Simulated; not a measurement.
# ThGe (Fm-3m): what a change of settings does

```xyz
2
Lattice="0.0000 3.0230 3.0230 3.0230 0.0000 3.0230 3.0230 3.0230 0.0000" Properties=species:S:1:pos:R:3 pbc="T T T"
Th    3.0230    3.0230    3.0230
Ge    0.0000    0.0000    0.0000
```

The conventional cell has a = 6.046 Å, b = 6.046 Å, c = 6.046 Å, α = 90.00°, β = 90.00°, γ = 90.00°. Around Th (atom 1) lie 6 Ge at 3.02 Å. Ge (atom 2) is surrounded by 6 Th at 3.02 Å.

Unless marked otherwise, the numbers come from LDA, PAW on the program's default frozen-core files (fitted under PBE), scalar-relativistic. k mesh 14×14×14, strains of ±0.005, Fermi-Dirac smearing of 0.050 eV, cutoff 420 eV. The lattice is the database's; the atoms were relaxed by PAW.

With these settings the run gives C11 = 202.1, C44 = 26.9 GPa and B_V = 84.6 GPa (relaxed ions).

**Question.** The run is repeated in the same cell with scf.occupations.method from fermi_dirac to gaussian. What moves, and by how much?

**Answer.** C11: -0.97 %; C44: -2.59 %; B_V: -0.19 %.

Keep in mind: frozen-core PAW files fitted under PBE, their cores solved anew for the functional of the run; responses of metals move with mesh and smearing; no spin-orbit coupling on heavy atoms.

Time and hardware: of two timed runs behind this (inputs of 2 atoms), the shorter took 84 s of wall time and the longer 91 s, on one thread of Arm Neoverse V1. For example: LDA elastic-constant run, 91 s. The hosts were shared, and the program was a development build.
